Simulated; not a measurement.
BrCl2, settings compared

Run with:

```bash
dft run input.yaml --threads 1 --pin off --max-ram 2560MiB --backend cpu --events-out ev --progress --plain --runs-dir out
```

Input:

```yaml
crystal:
  lattice:
    - [0.0, 0.0, 5.87941]
    - [5.944649, 0.0, 0.0]
    - [2.972325, 5.515532, -2.939705]
  atoms:
    - { symbol: Cl, position: [0.11171, 0.09529, 0.22342] }
    - { symbol: Cl, position: [0.88829, 0.90471, 0.77658] }
    - { symbol: Cl, position: [0.38829, 0.31871, 0.77658] }
    - { symbol: Cl, position: [0.61171, 0.68129, 0.22342] }
    - { symbol: Br, position: [0.25, 0.0, 0.0] }
    - { symbol: Br, position: [0.75, 0.0, 0.0] }
  symmetry: { tolerance: 0.0003 }
kpoints:
  mp_grid: { grid: [4, 4, 4], shift: [0, 0, 0] }
magnetization:
  spin_polarized: false
scf:
  occupations: { method: methfessel_paxton, width: 0.0206 }
hamiltonian:
  pseudopotentials: { kind: paw }
  xc: r2scan
basis:
  ecutwfc: 500
output:
  forces: true
  stress: true
  eigenvalues: true
```

Origin of the cell: a known structure type with other elements, at an estimated volume, so it need not be a known compound.

Output of this run (shortened):

```
SCF iter   1: F=—  HF=-9909.518420 eV  Δρ=1.41e-2  dr2=3.14e-1  dr2_τ=5.39e-2
SCF iter   2: F=—  HF=-9909.598058 eV  S|Δr|=    0.00e0  Δρ=7.75e-3  dr2=1.96e-1  dr2_τ=1.46e-3  defer=15
SCF iter   3: F=—  HF=-9909.589405 eV  S|Δr|=    0.00e0  Δρ=6.56e-3  dr2=1.63e-1  dr2_τ=8.60e-4  defer=15
SCF iter   4: F=—  HF=-9909.576185 eV  S|Δr|=    0.00e0  Δρ=5.61e-3  dr2=1.08e-1  dr2_τ=7.26e-4  defer=15
SCF iter   5: F=—  HF=-9909.554875 eV  S|Δr|=    0.00e0  Δρ=2.74e-3  dr2=4.32e-2  dr2_τ=2.69e-4  defer=15
SCF iter   6: F=—  HF=-9909.545138 eV  S|Δr|=    0.00e0  Δρ=9.72e-4  dr2=4.37e-3  dr2_τ=5.05e-5  defer=16
SCF iter   7: F=—  HF=-9909.544767 eV  S|Δr|=    0.00e0  Δρ=2.89e-4  dr2=1.87e-4  dr2_τ=8.57e-6  defer=15
SCF iter   8: F=—  HF=-9909.544834 eV  S|Δr|=    0.00e0  Δρ=1.01e-4  dr2=2.28e-5  dr2_τ=1.42e-6  defer=15
SCF iter   9: F=—  HF=-9909.544747 eV  S|Δr|=    0.00e0  Δρ=2.30e-5  dr2=8.95e-7  dr2_τ=7.65e-8  defer=15
SCF iter  10: F=-9909.544748 eV  HF=-9909.544748 eV  S|Δr|=    0.00e0  Δρ=5.65e-6  dr2=7.37e-8  dr2_τ=3.18e-9
SCF 1 converged in 10 iterations: F = -9909.544748 eV  dr2 = 7.37e-8
SCF converged after 10 iterations
Stability not checked: this state was not tested for a lower state beside it, because cold or Methfessel-Paxton smearing, or corrected tetrahedra, fill the levels in a way that the test cannot read (fill_not_monotonic; […]
Free energy (F): -9909.544748 eV
Harris-Foulkes:  -9909.544748 eV  (|F-HF|=4.22e-8)
Internal energy: -9909.544331 eV  (E = F + TS)
E sigma→0 (E₀):  -9909.544644 eV
Entropy (-TS):   -0.000417 eV (-0.070 meV/atom)
Fermi energy:    2.552200 eV
--- Per-component energies (eV) ---
  E_band       = -247.686915
  E_kinetic    = 928.830587
  E_local      = -2233.112321  (includes V_loc(G=0)·N_el)
  E_nonlocal   = 260.388479
  E_hartree    = 763.267010
  E_xc         = -916.870239
  E_vxc        = -769.911209  (∫ρ·V_xc dr)
  E_paw        = -7206.911924  (= ΣΔE_a)
  E_vpaw       = -1.979200  (= ΣTr[D̂ρ^β])
  E_aug_tail   = 0.000150  (compensation charges beyond the density's cutoff)
  E_vtau       = 41.562869  (kinetic-family band-sum trace: ∫τ·v_τ [+ j·A + Jᵃ·Aᵃ] dr)
  E_ewald      = -1504.274058
  E_core_change = -0.862015  (= ΣΔE_core)
  E_smearing   = -0.000417  (= −TS)
  Σ components = -9909.544748   (vs F -9909.544748, Δ=0.00e0)
--- Forces (eV/Å), atoms counted from 1 ---
  atom   1  Cl     2.750462     2.807484     0.000000
  atom   2  Cl    -2.750462    -2.807484     0.000000
  atom   3  Cl     2.750462    -2.807484     0.000000
  atom   4  Cl    -2.750462     2.807484     0.000000
  atom   5  Br     0.000000     0.000000     0.000000
  atom   6  Br     0.000000    -0.000000     0.000000
  max |Σ_I F_I| component: 8.88e-16 eV/Å
--- Stress (GPa, compression-positive) ---
       10.651856       0.000000      -0.000000
        0.000000      10.851984       0.000000
        0.000000       0.000000      38.835779
  P = ⅓ Tr σ = 20.1132 GPa (201.132 kbar)
```

The same input was run again with these changes:

1. `scf.algorithm` default → direct_min
2. `basis.ecutwfc` 500 → "250 eV"
3. `scf.occupations.method` methfessel_paxton → cold; `scf.occupations.width` 0.0206 → 0.1; `basis.ecutwfc` 500 → "25.7 Ry"
4. `kpoints.mp_grid.grid` [4, 4, 4] → [1, 1, 1]; `scf.max_iter` default → 100

```tsv
run	end	SCF iterations	P (GPa)	max force component (eV/Å)	moment (μB)	ΔE(σ→0) (meV/atom)
base	converged	10	20.11	2.807	–	0
1	converged	11	20.11	2.808	–	0.00
2	converged	10	20.16	2.829	–	120.59
3	converged	9	20.18	2.775	–	1.17
4	converged	7	20.88	2.912	–	95.10
```

Energies are compared only where functional, datasets, charge and starting cell are the same.

Not properties of the system: run 2 (too coarse or loose: `basis.ecutwfc` = "250 eV"), run 4 (one k-point for a small cell).

Caveats of the base run: no spin, though holes on the anions or broken bonds may carry moments; the k mesh is coarse if the cell is a metal.

Run 2: the cutoff lies below the datasets' advice.
Run 3: the cutoff lies below the datasets' advice.

The base run ran for 20 s on 1 thread of Arm Neoverse V2, on a shared host, peak memory 0.9 GiB, from the program's own first density.
